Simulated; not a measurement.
A: CuI (wurtzite), a = b = 4.1870 Å, c = 6.8978 Å, α = β = 90.00°, γ = 120.00°
B: ZrGeSe (space group P4/nmm), a = b = 3.6827 Å, c = 8.2580 Å, α = β = γ = 90.00°
C: MgO (wurtzite), a = b = 3.3027 Å, c = 5.0209 Å, α = β = 90.00°, γ = 120.00°

Scan: energy over volume and axial ratio (atoms clamped). One method and one kind of scan serve all of them; meshes and ranges differ. All were relaxed with their symmetry unable to fall. CuI is run without spin polarisation. Spin-orbit coupling is left out. This is one of several known forms of CuI; the measured ambient cells at hand have space group No. 156 or 216. This structure of MgO comes from the Materials Project and wasn't matched to a measured cell, so whether it has been observed is unchecked; the measured ambient cells at hand have space group No. 225. ZrGeSe is run without spin polarisation.

Question: Rank these by modulus against c/a change at fixed volume, (3/4V)·∂²E/∂(ln c/a)² (fitted) (lowest first), as PBEsol (plane waves to 420 eV, PAW, scalar-relativistic) gives it.

Answer: A (45 GPa), B (76 GPa), C (96 GPa)

(Under strain, the slope of the energy per volume gives the stress and its curvature an elastic modulus.)
